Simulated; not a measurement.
RbCl:
```
RbCl
1.0
    0.00000     3.30724     3.30724
    3.30724     0.00000     3.30724
    3.30724     3.30724     0.00000
Rb Cl
1 1
Direct
  0.00000   0.00000   0.00000
  0.50000   0.50000   0.50000
```

Relaxed with r²SCAN.

### Question
Decompose the optical modes at the zone centre into irreducible representations, and say which are infrared and Raman allowed.

### Answer
Point group m-3m: Γ_opt = T1u. Infrared: T1u. Raman: none.

### Question
Assign frequencies (DFPT, DFT-r²SCAN with PAW potentials; without the LO–TO term).

### Answer
T1u 117 cm⁻¹.

Space group Fm-3m (rock salt). The r²SCAN relaxation kept the symmetry of its start; phonons on a q-mesh show no instability.

Potentials: the later of the program's two PAW sets.
